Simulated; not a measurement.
Which starts lead to the lowest Zr4VSe cell?

Method: DFT PBE, scalar-relativistic, plane waves, PAW. The screen uses 420 eV, coarse Γ-centred meshes (up to 0.6 Å⁻¹ on the start cell), Gaussian smearing of 0.2 eV, tolerances of 0.08 eV/Å and 0.8 GPa and 16 steps at most, with the symmetry of each start kept. Magnetic atoms start with parallel moments. Energies are free energies per atom, good to about 0.1 eV/atom between metallic cells, end volumes are rough, and groups of ends are read at 0.1 Å.

The candidates are structure types from databases with the species swapped, cells proposed by chemical analogy and random cells on Wyckoff sites, with guessed sizes. Not shown: 10 further candidates, unfinished, in doubt or set aside.

```tsv
#	made from	sites	V start (Å³/atom)
1	random sites (P6/mmm)	Zr 4h; V 1a; Se 1b	17.9
2	CeDyFe4 cell (F-43m)	Zr 16e; V 4a; Se 4d	17.7
3	random sites (P-6m2)	Zr 3k, 1d; V 1a; Se 1e	20.3
4	LaCeOs4 cell (F-43m)	Zr 16e; V 4a; Se 4c	17.0
5	MgCu4Sn cell (F-43m)	Zr 16e; V 4c; Se 4a	16.6
6	random sites (P6/mmm)	Zr 4h; V 1b; Se 1a	18.0
7	HfZrB4 cell (Pmmm)	Zr 2r, 2t; V 1d; Se 1a	16.4
8	proposed by analogy (P4/mcc)	Zr 8m; V 2a; Se 2c	17.4
9	LaCeRh4 cell (F-43m)	Zr 16e; V 4d; Se 4b	17.3
10	random sites (P-3m1)	Zr 2c, 2d; V 1a; Se 1b	19.2
11	random sites (F-43m)	Zr 16e; V 4c; Se 4d	20.5
12	CeGaCu4 cell (Cmmm)	Zr 4i, 4f; V 2b; Se 2d	17.1
```

Problem. Rank the ends, and say which starts fall together.

Solution. The lowest end has space group P4/mcc (No. 124) and 20.7 Å³/atom; only candidate 8 reaches it. The lowest start before relaxing, candidate 8, is that one.

```tsv
#	E start (eV/atom)	E end (eV/atom)	end group	V end (Å³/atom)	finished	same end as
8	0.24	0.00	P4/mcc	20.7	yes	-
12	1.24	0.46	Cmmm	22.8	yes	-
1	0.66	0.50	P6/mmm	19.6	yes	-
6	2.33	0.50	P6/mmm	19.7	yes	1
7	2.97	0.62	Pmmm	20.8	yes	-
3	4.29	0.68	P-6m2	22.9	stopped early	-
2	1.12	0.87	F-43m	22.0	yes	-
9	1.18	0.87	F-43m	22.0	yes	2
4	1.23	0.87	F-43m	22.0	yes	2
5	1.31	0.87	F-43m	21.9	yes	2
10	4.60	0.96	P-3m1	20.8	stopped early	-
11	4.51	1.79	F-43m	42.0	yes	-
```

Energies count from the lowest end; groups are read at 0.1 Å. Cells stopped early, at the step cap or the time limit, are upper bounds. Ends are matched loosely, so a merged end can be a slightly distorted copy, and ends listed apart can be strained forms of one structure.

No Hubbard U is applied to the 3d shell of V. Other magnetic orders may lie lower. The runs shown took about 16 CPU minutes on Intel(R) Xeon(R) 6975P-C (Granite Rapids), a shared host. Some candidate types were left out of the draw beforehand, so a known form may be missing.
